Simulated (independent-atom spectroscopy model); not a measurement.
# X-ray reflectivity of ZrO₂ / Al₂O₃

Model calculation of the specular X-ray reflectivity by Parratt recursion with Névot-Croce roughness and Henke factors; no beam divergence or background; θ is the grazing angle of incidence, not 2θ. Photon energy 8047.8 eV; layers from the top.

```
layer  density (g/cm³)  thickness (nm)  roughness of its top (nm)
 ZrO₂             5.49            7.46                        0.5
Al₂O₃             3.95       substrate                       0.44
```

| θ (°) | log₁₀ R |
| --- | --- |
| 0.1 | -0.01 |
| 0.15 | -0.02 |
| 0.2 | -0.03 |
| 0.25 | -0.05 |
| 0.3 | -0.34 |
| 0.35 | -0.71 |
| 0.4 | -1.02 |
| 0.45 | -1.32 |
| 0.5 | -1.63 |
| 0.55 | -1.96 |
| 0.6 | -2.29 |
| 0.65 | -2.58 |
| 0.7 | -2.76 |
| 0.75 | -2.83 |
| 0.8 | -2.84 |
| 0.85 | -2.87 |
| 0.9 | -2.93 |
| 0.95 | -3.02 |
| 1 | -3.16 |
| 1.05 | -3.33 |
| 1.1 | -3.53 |
| 1.15 | -3.75 |
| 1.2 | -3.96 |
| 1.25 | -4.09 |
| 1.3 | -4.11 |
| 1.35 | -4.09 |
| 1.4 | -4.08 |
| 1.45 | -4.09 |
| 1.5 | -4.14 |
| 1.55 | -4.23 |
| 1.6 | -4.36 |
| 1.65 | -4.53 |
| 1.7 | -4.74 |
| 1.75 | -4.95 |
| 1.8 | -5.13 |
| 1.85 | -5.19 |
| 1.9 | -5.17 |
| 1.95 | -5.13 |
| 2 | -5.11 |
| 2.05 | -5.13 |
| 2.1 | -5.19 |
| 2.15 | -5.29 |
| 2.2 | -5.43 |
| 2.25 | -5.62 |
| 2.3 | -5.85 |
| 2.35 | -6.08 |
| 2.4 | -6.24 |
| 2.45 | -6.26 |
| 2.5 | -6.20 |
| 2.55 | -6.15 |

The reflectivity stays below one half from 0.3° on. Away from its ends the grid shows 3 minima deeper than 0.02 in log₁₀ R, and log₁₀ R is -6.1 at 2.55°.
